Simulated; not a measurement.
**RaOs₂ in the AlB2-type structure**

Computed with an electronic-structure code (plane waves, PAW, 600 eV cutoff): PBEsol, scalar-relativistic, no spin polarisation, Γ-centred 8×8×6 mesh, 0.05 eV Gaussian smearing; PAW files: the program's generated set soft_2.

```
Ra Os
1.0
     4.14373    0.00000    0.00000
    -2.07187    3.58858    0.00000
     0.00000    0.00000    5.41504
Ra Os
1 2
Direct
  0.00000 0.00000 0.00000
  0.33333 0.66667 0.50000
  0.66667 0.33333 0.50000
```

The start was a prototype's sites filled with these elements, not a measured cell.

The cell above was scaled in volume, and shape and atoms were relaxed at each volume within its symmetry. Energies are counted from the cell above.

The cell is relaxed to zero pressure at this level.

```tsv
V (Å³/atom)	ΔE (meV/atom)	P (GPa)
25.77	13.3	4.2
26.30	3.0	1.9
26.84	0.0	0.0
27.38	3.4	-1.9
27.91	?	?
```

Question: Fill in the withheld row.

Answer: ΔE (meV/atom): 12.6, P (GPa): -3.5.

Question: What do the points give for the equilibrium volume, the bulk modulus and its pressure derivative (third-order Birch–Murnaghan)?

Answer: V0 = 26.81 Å³/atom, B0 = 96 GPa, B0′ isn't fixed: the energies give 4.8, and a fit of the pressures differs by over 0.35.

B0·V0 = 96.5 GPa × 26.81 Å³ = 16.15 eV/atom sets the scale: near the minimum ΔE ≈ ½ B0 V0 x², with x = V/V0 − 1, and a pressure of 1.0 GPa squeezes the volume by about 1 %. At the ends of the curve: x = −3.9 % predicts 12.3 meV/atom and the run gives 13.3; x = +4.1 % predicts 13.6 meV/atom and the run gives 12.6. The lopsidedness is anharmonic: atoms resist being pushed together more than being pulled apart.

For elements this heavy, spin–orbit coupling would shift levels and gaps; it isn't included here. The run is a metal.

Wall time of the runs with 3 atoms in the input, where recorded: PBEsol single point, 13 s; PBEsol fixed-volume relaxation (4 runs), 14 s each. They ran on 4 threads (processor not recorded). Each time covers all that its run computed. The program was a development build.
